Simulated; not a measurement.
**TiAl, first-principles data**

TiAl:
```cif
data_AlTi
_chemical_formula_sum 'Ti1 Al1'
_space_group_name_H-M_alt 'Pm-3m'
_space_group_IT_number 221
_space_group_name_Hall '-P 4 2 3'
_cell_length_a 3.17171
_cell_length_b 3.17171
_cell_length_c 3.17171
_cell_angle_alpha 90.000
_cell_angle_beta 90.000
_cell_angle_gamma 90.000
loop_
_atom_site_label
_atom_site_type_symbol
_atom_site_symmetry_multiplicity
_atom_site_Wyckoff_symbol
_atom_site_fract_x
_atom_site_fract_y
_atom_site_fract_z
_atom_site_occupancy
Ti1 Ti 1 a 0.00000 0.00000 0.00000 1
Al1 Al 1 b 0.50000 0.50000 0.50000 1
```

Space group Pm-3m (No. 221), CsCl type; conventional cell a = b = c = 3.1717 Å, α = β = γ = 90.00°.

Method: plane-wave PAW r²SCAN. Geometry: relaxed at this level of theory. Other levels are named where they apply.

### Cell and energy

- Volume per atom: 15.95 Å³
- Density: 3.90 g/cm³
- Formation energy from the elements (no fitted shifts): -0.31 eV/atom

### Electronic structure

- Electronic character: metallic (no gap)
- Density of states at the Fermi level: 1.1 states/eV per atom (mean over ±0.08 eV)

### Mechanics

Bulk modulus (Birch–Murnaghan fit): 120 GPa
Pressure derivative B′: 3.9
Elastic constants (relaxed ions, GPa): C11 = 96.3, C12 = 132, C44 = 77.7
Mechanical stability: unstable (C has a negative eigenvalue)

### Phonons

- Highest zone-centre frequency: 330 cm^-1
- Zone-centre stability: no imaginary mode at Γ

### Charges

* **Bader charges**: Ti +0.72, Al -0.72 e

The workflow started from a Materials Project entry (that database holds measured and hypothetical structures alike); the Crystallography Open Database copy checked does not list it. With Ti and Al taken as one species the cell has the higher symmetry Im-3m, so it may be an ordered model of a mixed-site phase. It is not the phase usual at ambient conditions (space group No. 123). Symmetry was held in the r²SCAN relaxation. The run is not spin-polarised. As this level gives no gap, shear constants depend on the k-mesh and smearing (Fermi–Dirac, 0.1 eV here). As this level gives no gap, phonon frequencies hold no LO–TO term and depend on the k-mesh and smearing (Fermi–Dirac, 0.1 eV here). The references are the lowest solids computed at this level, not always the standard phases.

Potentials: the earlier of the program's two PAW sets. The files were generated under PBE; for other functionals the program regenerates the frozen cores, and for LDA and PBEsol the local potential too.
